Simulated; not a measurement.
MnO (wurtzite, space group No. 186) under volume change, the unnamed program at the r²SCAN level (PAW), shape and atoms relaxed at each volume.

| V (Å³/atom) | E − E(relaxed) (meV/atom) | P (GPa) | gap on the k-mesh (eV) |
|---|---|---|---|
| 11.966 | ? | ? | ? |
| 12.360 | 20.3 | 8.70 | 0.17 |
| 12.755 | 4.8 | 4.02 | 0.20 |
| 13.149 | 0.0 | 0.00 | 0.23 |
| 13.544 | ? | ? | ? |
| 13.938 | 16.6 | -6.40 | 0.30 |
| 14.333 | 35.5 | -8.94 | 0.33 |

### Question
Complete the blanks.

### Answer

- 11.966, E − E(relaxed) (meV/atom): 48.3
- 11.966, P (GPa): 14.15
- 11.966, gap on the k-mesh (eV): 0.14
- 13.544, E − E(relaxed) (meV/atom): 4.3
- 13.544, P (GPa): -3.44
- 13.544, gap on the k-mesh (eV): 0.27

### Question
What does a third-order Birch–Murnaghan fit give for V₀, B₀ and B′?

### Answer
V₀ = 13.15 Å³/atom, B₀ = 124 GPa, B′ = 4.1.

Space group P6_3mc (wurtzite). The workflow started from an entry of the Crystallography Open Database (COD), which files this formula under 2 space groups. It is not the phase usual at ambient conditions (space group No. 225). Symmetry was held in the r²SCAN relaxation, as lowered by the spin order; its stability against distortions is not shown here. The final state is antiferromagnetic, chosen as the lower in energy of 2 collinear starts (ferromagnetic and antiferromagnetic), not a proven ground state. Other orbital occupations within this spin state were not tried. No Hubbard U is applied.

Potentials: the later of the program's two PAW sets.
